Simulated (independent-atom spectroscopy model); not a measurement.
**Ion backscattering of PrB₄**

Material: PrB₄, density 5.577 g/cm³ (from a DFT-relaxed cell). Simulated ion backscattering from a thin film (Rutherford cross sections with L'Ecuyer screening, mean atomic weights, no energy loss or resonances); ideal resolution, and atoms about as light as the ion give no peak.

Conditions: 1 MeV ⁴He ions, scattering angle 150°.

| energy (keV) | assignment | relative intensity | kinematic factor | cross section (b/sr) |
| --- | --- | --- | --- | --- |
| 233 | B | 2.3 | 0.2334 | 0.115 |
| 899 | Pr | 100.0 | 0.8994 | 20.2 |
